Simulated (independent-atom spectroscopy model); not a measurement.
**X-ray reflectivity of ZnSe / La₂O₃ / GaN**

Calculated: specular X-ray reflectivity by Parratt recursion with Névot-Croce roughness and Henke factors; no beam divergence or background; θ is the grazing angle of incidence, not 2θ. Photon energy 8047.8 eV; layers from the top.

```csv
layer,density (g/cm³),thickness (nm),roughness of its top (nm)
ZnSe,5.23,3.41,0.16
La₂O₃,6.11,7.19,0.37
GaN,6.15,substrate,0.4
```

| θ (°) | log₁₀ R |
| --- | --- |
| 0.1 | -0.02 |
| 0.15 | -0.03 |
| 0.2 | -0.04 |
| 0.25 | -0.07 |
| 0.3 | -0.15 |
| 0.35 | -0.83 |
| 0.4 | -1.12 |
| 0.45 | -1.36 |
| 0.5 | -1.64 |
| 0.55 | -1.98 |
| 0.6 | -2.34 |
| 0.65 | -2.63 |
| 0.7 | -2.76 |
| 0.75 | -2.80 |
| 0.8 | -2.86 |
| 0.85 | -2.99 |
| 0.9 | -3.16 |
| 0.95 | -3.36 |
| 1 | -3.50 |
| 1.05 | -3.51 |
| 1.1 | -3.46 |
| 1.15 | -3.43 |
| 1.2 | -3.44 |
| 1.25 | -3.51 |
| 1.3 | -3.61 |
| 1.35 | -3.73 |
| 1.4 | -3.83 |
| 1.45 | -3.88 |
| 1.5 | -3.89 |
| 1.55 | -3.90 |
| 1.6 | -3.94 |
| 1.65 | -4.01 |
| 1.7 | -4.12 |
| 1.75 | -4.26 |
| 1.8 | -4.40 |
| 1.85 | -4.50 |
| 1.9 | -4.54 |
| 1.95 | -4.54 |
| 2 | -4.56 |
| 2.05 | -4.61 |
| 2.1 | -4.70 |
| 2.15 | -4.80 |
| 2.2 | -4.89 |
| 2.25 | -4.92 |
| 2.3 | -4.91 |
| 2.35 | -4.88 |
| 2.4 | -4.86 |
| 2.45 | -4.88 |
| 2.5 | -4.92 |
| 2.55 | -4.98 |

The reflectivity stays below one half from 0.35° on. Away from its ends the grid shows 2 minima deeper than 0.02 in log₁₀ R, and log₁₀ R is -5.0 at 2.55°.
